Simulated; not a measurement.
NaCuO$_{2}$ in space group C2/m (No. 12; Na on 2c, O on 4i, Cu on 2a) under volume change, the unnamed program at the PBE level (PAW), shape and atoms relaxed at each volume.

| V (Å³/atom) | E − E(relaxed) (meV/atom) | P (GPa) |
|---|---|---|
| 11.105 | 17.8 | 5.57 |
| 11.472 | 7.6 | 3.48 |
| 11.838 | ? | ? |
| 12.204 | 0.0 | 0.00 |
| 12.570 | 1.6 | -1.42 |
| 12.936 | 6.2 | -2.62 |
| 13.302 | ? | ? |

**Question.** Some entries are withheld; supply them.

**Answer.** 
- 11.838, E − E(relaxed) (meV/atom): 1.8
- 11.838, P (GPa): 1.64
- 13.302, E − E(relaxed) (meV/atom): 13.3
- 13.302, P (GPa): -3.55

**Question.** What does a third-order Birch–Murnaghan fit give for V₀, B₀ and B′?

**Answer.** V₀ = 12.20 Å³/atom, B₀ = 49.4 GPa, B′ = 3.9.

The workflow started from an entry of the Crystallography Open Database (COD). Its standing as an ambient phase is unchecked. The cell was relaxed with PBE under the symmetry of its start; whether a distortion lowers the energy is not shown. No spin polarisation was allowed. No Hubbard U is applied.

Potentials: the later of the program's two PAW sets.
